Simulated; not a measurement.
A starting guess for NbNF2:

```
CELL_PARAMETERS angstrom
      3.94000     0.00000     0.00000
      0.00000     3.94000     0.00000
      0.00000     0.00000     3.74000
ATOMIC_POSITIONS crystal
  Nb 0.00000 0.00000 0.00000
  N  0.00000 0.00000 0.50000
  F  0.50000 0.00000 0.00000
  F  0.00000 0.50000 0.00000
```

Spin-polarised; directions of the starting spins, atom by atom: ↑ 0 0 0.

### Question
What pressure does the unnamed program at the r²SCAN level (PAW) find here?

### Answer
18.5 GPa.

### Question
Cell and atoms are relaxed under the start's symmetry. What changes?

### Answer
The volume grows by 11.4 % and the energy changes by -85 meV/atom; space group P4/mmm. Structure at the end of this first relaxation, on a coarse k-mesh:
```
CELL_PARAMETERS angstrom
      4.09408     0.00000     0.00000
      0.00000     4.09408     0.00000
      0.00000     0.00000     3.86036
ATOMIC_POSITIONS crystal
  Nb 0.00000 0.00000 0.00000
  N  0.00000 0.00000 0.50000
  F  0.50000 0.00000 0.00000
  F  0.00000 0.50000 0.00000
```

The start of the workflow was typed in or built on a structure type; neither database checked (COD, Materials Project) lists it. Its standing as an ambient phase is unchecked. Symmetry was held in the r²SCAN relaxation; whether a distortion lowers the energy is not shown. The relaxation began spin-polarised and ended with almost no moment (0.06 μB per cell).

Potentials: the later of the program's two PAW sets.
